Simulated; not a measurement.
# Polymorphs of TbBeC

Method: DFT PBE, scalar-relativistic, plane waves, PAW, and for the lanthanide a 4f-in-core norm-conserving potential. Settings: cutoff 690 eV, Γ-centred meshes spaced at most about 0.3 Å⁻¹, and about 0.25 Å⁻¹ or finer for metals (2π included), Gaussian smearing. No spin polarisation.

Formation energies are uncorrected and refer to the elements' standard structures at the same level.

Temperature and zero-point effects are left out. The comparison covers the computed candidates alone. In P-6m2, P4/mmm, Cmmm an odd number of valence electrons (the lanthanide is held trivalent, its 4f shell in the core) allows no gap without spin; another valence of the lanthanide, a larger cell or a magnetic state could open one. The reference form of C is held partly by dispersion forces, which this level lacks.

Invented guesses were relaxed alike, and ends that match in structure were merged. ΔE counts from the first row. Coordination counts C atoms around Be and Tb (those within 1.25 times the shortest such distance or 1.15 times the sum of covalent radii, 1.27 where that leaves under three; a plus sign parts nearer from farther groups; the shortest distance is added where it exceeds 1.18 times the sum of covalent radii). The ends were matched against large subsets of the Crystallography Open Database and the Materials Project, so a missing match doesn't prove that a structure is unreported.

```
#           reached from  type and space group  atoms  Å³/atom             coordination  ΔE (meV/atom)  gap on mesh (eV)  in databases                                                checks
1    GdAlGa type (P-6m2)       P-6m2 (No. 187)      3     12.5               Tb 6, Be 3              0              0.00      no match  no imaginary mode at Γ (other wave vectors untested)
2    HoCoC type (P4/mmm)      P4/mmm (No. 123)      3     14.6               Tb 4, Be 2             24              0.00      no match                                                     -
3  SrLiN type (P4_2/mmc)    P4_2/mmc (No. 131)      6     14.5               Tb 4, Be 2             35              0.00      no match                                                     -
4            random cell         Cmmm (No. 65)      3     22.4  Tb 2+2, Be 8 from 3.7 Å           1698              0.00      no match                                                     -
```

The lowest: Space group P-6m2 (No. 187), hexagonal, a = 3.364 Å, c = 3.824 Å. Tb is surrounded by 6 C at 2.73 Å, 6 Be at 2.73 Å, 6 Tb at 3.36 Å and 2 Tb at 3.82 Å; Be has 3 C at 1.94 Å and 6 Tb at 2.73 Å; C has 3 Be at 1.94 Å and 6 Tb at 2.73 Å. Its energy over the elements is −0.22 eV/atom. Whether it is stable depends on the other phases of the system, which aren't compared here. An observed structure of this formula, if there is one, may be missing.

```cif
data_structure
_symmetry_space_group_name_H-M 'P 1'
_symmetry_Int_Tables_number 1
_cell_length_a 3.3639
_cell_length_b 3.3639
_cell_length_c 3.8245
_cell_angle_alpha 90.000
_cell_angle_beta 90.000
_cell_angle_gamma 120.000
_cell_volume 37.48
loop_
_atom_site_label
_atom_site_type_symbol
_atom_site_fract_x
_atom_site_fract_y
_atom_site_fract_z
_atom_site_occupancy
Tb1 Tb 0.66667 0.33333 0.00000 1
Be1 Be 0.00000 0.00000 0.50000 1
C1 C 0.33333 0.66667 0.50000 1
```

The second: Space group P4/mmm (No. 123), tetragonal, a = 3.609 Å, c = 3.371 Å. Tb is surrounded by 4 C at 2.55 Å, 8 Be at 3.06 Å, 2 Tb at 3.37 Å and 4 Tb at 3.61 Å; around Be lie 2 C at 1.69 Å, 8 Tb at 3.06 Å and 2 Be at 3.37 Å; around C lie 2 Be at 1.69 Å and 4 Tb at 2.55 Å. Counting C atoms around Be and Tb, the first has Tb 6, Be 3 and the second has Tb 4, Be 2. Shaken at random and relaxed again, row 1 came back. Cells without such a test can be saddle points. Some structure types and database cells were kept out of the candidates from the start, so a known form may be missing.

The lanthanide is trivalent by construction, without f bands, f moments or other valences. The reference runs of the other elements, and any phases without the lanthanide, used 420 eV, which shifts energies against them by under 10 meV/atom. The lanthanide's reference is the lowest of its hcp, dhcp and fcc cells.
